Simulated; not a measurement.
**Sn$_{3}$Bi: how the k-point mesh moves the results**

Computed with DFT PBEsol, scalar-relativistic, plane waves, PAW.

```cif
data_structure
_symmetry_space_group_name_H-M 'P 1'
_symmetry_Int_Tables_number 1
_cell_length_a 5.4433
_cell_length_b 5.4433
_cell_length_c 5.4433
_cell_angle_alpha 60.000
_cell_angle_beta 60.000
_cell_angle_gamma 60.000
_cell_volume 114.05
loop_
_atom_site_label
_atom_site_type_symbol
_atom_site_fract_x
_atom_site_fract_y
_atom_site_fract_z
_atom_site_occupancy
Sn1 Sn 0.00000 0.00000 0.00000 1
Sn2 Sn 0.25000 0.25000 0.25000 1
Sn3 Sn 0.75000 0.75000 0.75000 1
Bi1 Bi 0.50000 0.50000 0.50000 1
```

| Property | Result |
| --- | --- |
| plane-wave cutoff | 420 eV |
| occupation rule | Gaussian smearing, 0.1 eV |
| spin treatment | unpolarised |

The atoms are held and the k-point mesh is swept. Energies are extrapolated to zero smearing and count from the reference run, 16×16×16. The cell isn't necessarily relaxed at this level. The meshes are Γ-centred. Spin–orbit coupling is left out. Pressure is positive in compression.

Times are rough; the reference took 24 s on 1 thread of Intel(R) Xeon(R) Processor @ 2.70GHz, on a shared host, peak memory 0.69 GiB.

Problem. Tried: 1×1×1, 2×2×2, 4×4×4, 6×6×6, 8×8×8, 10×10×10, 12×12×12, 14×14×14, 16×16×16. From which k-point mesh on does the energy per atom stay within 100, 10 and 1 meV of the reference?

Solution. 4×4×4 for 100 meV, 8×8×8 for 10 meV, none but the reference for 1 meV. The reference itself isn't shown to be converged.

| mesh | ΔE (meV/atom) | P (GPa) | irreducible points | wall time (s) |
| --- | --- | --- | --- | --- |
| 1×1×1 | 2513 | 18.63 | 1 | 1.2 |
| 2×2×2 | -178 | -4.65 | 3 | 1.4 |
| 4×4×4 | 35.9 | -3.50 | 8 | 2.2 |
| 6×6×6 | -34.3 | -2.49 | 16 | 3.7 |
| 8×8×8 | -8.19 | -2.38 | 29 | 6.3 |
| 10×10×10 | -4.61 | -2.09 | 47 | 13 |
| 12×12×12 | -1.84 | -2.21 | 72 | 13 |
| 14×14×14 | 3.68 | -2.13 | 104 | 19 |
| 16×16×16 | 0.00 | -2.30 | 145 | 24 |